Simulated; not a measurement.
A run. Input:

Input:
```yaml
crystal:
  lattice:
    - [2.7000006105, 0.0, 0.0]
    - [-1.3500003052, 2.3382691189, 0.0]
    - [0.0, 0.0, 8.81816]
  atoms:
    - { symbol: Ru, position: [0.0, 0.0, 0.0] }
    - { symbol: Ru, position: [0.6666666667, 0.3333333333, 0.25] }
    - { symbol: Ru, position: [0.0, 0.0, 0.5] }
    - { symbol: Ru, position: [0.3333333333, 0.6666666667, 0.75] }
kpoints:
  mp_grid: { grid: [14, 14, 4] }
basis: { xc_grid: 2 }
hamiltonian:
  xc: pbe
  pseudopotentials: { kind: paw }
scf:
  occupations: { method: gaussian, width: 0.1 }
relax:
  f_tol: 0.02
  max_steps: 150
  cell: {}
output: { eigenvalues: true }
```

Output (shortened):

```
Pseudopotential: Ru, paw, valence charge 16
Functional definition: PBE
Crystal: 4 atoms, lattice volume = 55.672 Å³
Basis set: ecut = 420 eV, 1091 PW (Γ), exchange–correlation on 40×40×120 points (8 copies of the dense FFT grid, shifted against one another)
Bands: 39, of which v1, the nominal top of the filled ones, is band 32 counted from 1 (31 counted from 0)
Symmetry: 24 space group operations
Space group: P63/mmc (ITA 194), of the structure as read, at distance tolerance 3.8e-5 Å
k-points: 72 of 784
SCF 1 converged in 6 iterations: F = -23514.415999 eV  dr2 = 1.58e-8
relax step   1: F+E_penalty+E_count = -23514.41599949 eV  Δ(F+E_penalty+E_count) = +0.000e0 eV  max|allowed force component| = 5.089e-17 eV/Å  Δτ_max = 0.0000 Å  P = -2.108 GPa  Ω = 55.672 Å³  (6 SCF iters, dr2 threshold 1.00e-7 eV, accepted)
Crystal: 4 atoms, lattice volume = 54.801 Å³
Basis set: ecut = 420 eV, 1067 PW (Γ), exchange–correlation on 40×40×120 points (8 copies of the dense FFT grid, shifted against one another)
SCF 2 converged in 6 iterations: F = -23514.420320 eV  dr2 = 2.07e-9
relax step   2: F+E_penalty+E_count = -23514.42031995 eV  Δ(F+E_penalty+E_count) = -4.320e-3 eV  max|allowed force component| = 1.156e-17 eV/Å  Δτ_max = 0.0000 Å  P = +2.896 GPa  Ω = 54.801 Å³  energy of the carried Pulay correction = +3.793e-4 eV  (6 SCF …
Crystal: 4 atoms, lattice volume = 55.334 Å³
SCF 3 converged in 6 iterations: F = -23514.432363 eV  dr2 = 1.23e-10
relax step   3: F+E_penalty+E_count = -23514.43236269 eV  Δ(F+E_penalty+E_count) = -1.204e-2 eV  max|allowed force component| = 4.163e-17 eV/Å  Δτ_max = 0.0000 Å  P = -0.277 GPa  Ω = 55.334 Å³  energy of the carried Pulay correction = +1.480e-4 eV  (6 SCF …
Crystal: 4 atoms, lattice volume = 55.282 Å³
SCF 4 converged in 6 iterations: F = -23514.432437 eV  dr2 = 7.31e-13
relax step   4: F+E_penalty+E_count = -23514.43243656 eV  Δ(F+E_penalty+E_count) = -7.388e-5 eV  max|allowed force component| = 6.361e-18 eV/Å  Δτ_max = 0.0000 Å  P = +0.014 GPa  Ω = 55.282 Å³  energy of the carried Pulay correction = +1.702e-4 eV  (6 SCF …
Crystal: 4 atoms, lattice volume = 55.282 Å³
SCF 5 converged in 8 iterations: F = -23514.432229 eV  dr2 = 2.80e-16
relax step   5: F+E_penalty+E_count = -23514.43222928 eV  Δ(F+E_penalty+E_count) = +2.073e-4 eV  max|allowed force component| = 2.139e-17 eV/Å  Δτ_max = 0.0000 Å  P = +0.020 GPa  Ω = 55.282 Å³  stress off target by 2.12e-2 GPa  SCF on the basis re-selected at …
SCF converged after 8 iterations
Stability not checked: this state was not tested for a lower state beside it, because too few of the mixer's solves of this state at the end of the SCF gave a …
Free energy (F): -23514.432229 eV
Harris-Foulkes:  -23514.432229 eV  (|F-HF|=3.64e-12)
Internal energy: -23514.404953 eV  (E = F + TS)
E sigma→0 (E₀):  -23514.418591 eV
Entropy (-TS):   -0.027276 eV (-6.819 meV/atom)
Fermi energy:    22.956654 eV
--- Per-component energies (eV) ---
  E_band       = -240.391852
  E_kinetic    = 2055.126718
  E_local      = -5103.812683  (includes V_loc(G=0)·N_el)
  E_nonlocal   = 1372.110283
  E_hartree    = 1639.447072
  E_xc         = -761.750196
  E_vxc        = -956.312405  (∫ρ·V_xc dr)
  E_paw        = -13842.749838  (= ΣΔE_a)
  E_vpaw       = -886.397145  (= ΣTr[D̂ρ^β])
  E_aug_tail   = -0.000763  (compensation charges beyond the density's cutoff)
  E_ewald      = -8872.775545
  E_smearing   = -0.027276  (= −TS)
  E_closure    = 0.000000  (closes the sum)
  Σ components = -23514.432229   (vs F -23514.432229, Δ=0.00e0)
--- Forces (eV/Å), atoms counted from 1 ---
  atom   1  Ru     0.00000000     0.00000000     0.00000000
  atom   2  Ru     0.00000000     0.00000000     0.00000000
  atom   3  Ru     0.00000000     0.00000000     0.00000000
  atom   4  Ru     0.00000000     0.00000000     0.00000000
  max |Σ_I F_I| component: 1.85e-17 eV/Å
--- Stress (GPa, compression-positive) ---
        0.021173       0.000000       0.000000
        0.000000       0.021173       0.000000
        0.000000       0.000000       0.016478
  P = ⅓ Tr σ = 0.0196 GPa (0.196 kbar)
--- Band table (eV; the first three rows and the last of 72) ---
  k-point 0: bands = ["-50.0708", "-49.9987", "-49.9601", "-49.8867", "-20.5126", "-20.0255", "-19.9738", "-19.6275", "-19.6275", "-19.5665", "-19.5665", "-19.5373", "-19.5373", "-19.4755", "-19.4755", "-19.4634", "15.1339", "16.9771", "17.0061", "17.0182", …
  k-point 1: bands = ["-50.0642", "-50.0188", "-49.9398", "-49.8935", "-20.4744", "-20.1999", "-19.7960", "-19.6220", "-19.6220", "-19.5839", "-19.5839", "-19.5198", "-19.5198", "-19.5050", "-19.4811", "-19.4811", "15.3018", "16.4362", "17.0249", "17.2120", …
  k-point 2: bands = ["-50.0455", "-50.0455", "-49.9126", "-49.9126", "-20.3650", "-20.3650", "-19.6227", "-19.6227", "-19.6064", "-19.6064", "-19.6064", "-19.6064", "-19.4970", "-19.4970", "-19.4970", "-19.4970", "15.7748", "15.7748", "17.1399", "17.1399", …
  k-point 71: bands = ["-49.8823", "-49.8823", "-49.8422", "-49.8422", "-20.2676", "-20.2676", "-20.2133", "-20.2133", "-20.0695", "-20.0695", "-19.9844", "-19.9844", "-19.7593", "-19.7593", "-19.6964", "-19.6964", "17.8959", "17.8959", "18.5763", "18.5763", …
--- Relaxed structure (4 steps of the walk, 4 accepted, 1 SCFs on fresh bases) ---
  F+E_penalty+E_count = -23514.43222928 eV   max|allowed force component| = 2.139e-17 eV/Å   (the final SCF, on the basis selected at the relaxed cell)
  cell:  # Å, volume = 55.2823 Å³
    - [2.7086547999346937, -2.8960037485759868e-11, 0.0]
    - [-1.3543273999422667, 2.345763866840581, 0.0]
    - [0.0, 0.0, 8.700574925148771]
  atoms:
    - { symbol: Ru, position: [0.0, 0.0, 0.0] }
    - { symbol: Ru, position: [0.6666666666666666, 0.33333333333333326, 0.25] }
    - { symbol: Ru, position: [0.0, 0.0, 0.5] }
    - { symbol: Ru, position: [0.33333333333333326, 0.6666666666666665, 0.75] }
```

Cost: about 40 core-seconds (a rough figure) on shared cores.

Space group P6_3/mmc (dhcp (α-La type)). The start of the workflow was typed in or built on a structure type. Its sites differ from those of the usual phase in this space group: another stacking or structure type. Symmetry was held in the PBE relaxation; its stability against distortions is not shown here. The run is not spin-polarised. Scalar-relativistic: spin–orbit coupling is off unless named, which matters more the heavier the elements.

Potentials: the later of the program's two PAW sets.

The program is a plane-wave DFT code.
